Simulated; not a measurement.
Energy landscape of Pb

49 relaxations of Pb ended in 18 distinct structures; the lowest 14 are listed. The numbers are results of r2SCAN (plane waves to 500 eV, PAW, scalar-relativistic), not measurements.

| # | space group | Pearson | type | E − E(lowest) (eV/atom) | V (Å³/atom) | coordination | runs ending here |
|---|---|---|---|---|---|---|---|
| 1 | Fm-3m | cF4 | fcc (Cu type) | 0.00 | 31.09 | Pb 12 (cuboctahedral) | 10 |
| 2 | P6₃/mmc | hP4 | AFLOW prototype A_hP4_194_ac (A3', as in La) | 0.01 | 31.10 | – | 2 |
| 3 | P6₃/mmc | hP2 | hcp (Mg type) | 0.01 | 31.01 | Pb 12 (anticuboctahedral) | 4 |
| 4 | P6/mmm | hP3 | – | 0.04 | 31.30 | – | 1 |
| 5 | Im-3m | cI2 | bcc (W type) | 0.04 | 31.11 | Pb 8 (cubic) | 4 |
| 6 | P6/mmm | hP1 | AFLOW prototype A_hP1_191_a (A_f, as in Sn) | 0.06 | 32.08 | – | 1 |
| 7 | Pm-3n | cP8 | – | 0.07 | 31.91 | – | 1 |
| 8 | Fmmm (nearly I4/mmm) | oF8 | – | 0.09 | 34.80 | – | 2 |
| 9 | I4₁/amd | tI4 | AFLOW prototype A_tI4_141_a (A5, as in Sn) | 0.09 | 32.14 | – | 2 |
| 10 | Fm-3m | cF12 | – | 0.09 | 36.06 | – | 1 |
| 11 | R-3m | hR1 | – | 0.13 | 33.06 | – | 2 |
| 12 | R-3m | hR12 | AFLOW prototype A_hR12_166_2h (as in B) | 0.13 | 43.34 | – | 1 |
| 13 | Pm-3m | cP1 | AFLOW prototype A_cP1_221_a (A_h) | 0.13 | 33.19 | – | 5 |
| 14 | Fd-3m | cF8 | diamond type | 0.18 | 42.01 | Pb 4 (tetrahedral) | 9 |

Coordination numbers (neighbours up to the widest gap in distance over summed covalent radii, below 1.35; n+m marks a second, longer set). All are gapless at this level. Fm-3m, cF4, fcc (Cu type) is the lowest of the structures calculated here, level within the accuracy with P6₃/mmc, hP4, AFLOW prototype A_hP4_194_ac (A3', as in La).

Space group Fm-3m (No. 225); a = 4.991 Å, b = 4.991 Å, c = 4.991 Å, α = 90.00°, β = 90.00°, γ = 90.00°

| atom | site | symmetry | x | y | z |
|---|---|---|---|---|---|
| Pb | 4a | m-3m | 0.0000 | 0.0000 | 0.0000 |
(The calculation used a cell of 1 atom; values per cell refer to that cell.)

Probably no minimum, since a slightly shaken restart fell lower: Fmmm (nearly I4/mmm), oF8 (by 0.08 eV/atom, to I4/mmm); R-3m, hR1 (by 0.12 eV/atom, to I4/mmm). Both of these I4/mmm cells are fcc slightly strained along one axis, and have no row of their own in the table. Each run could gain symmetry but not lose that of its start, so entries can be saddle points. From databases, or of a type measured for this composition: Fm-3m, cF4, fcc (Cu type); P6₃/mmc, hP2, hcp (Mg type); the others are generated cells (placed on structure types, drawn at random, substituted or restacked) that were not matched to a known phase here. Static energies at zero pressure. No spin polarisation in the result.
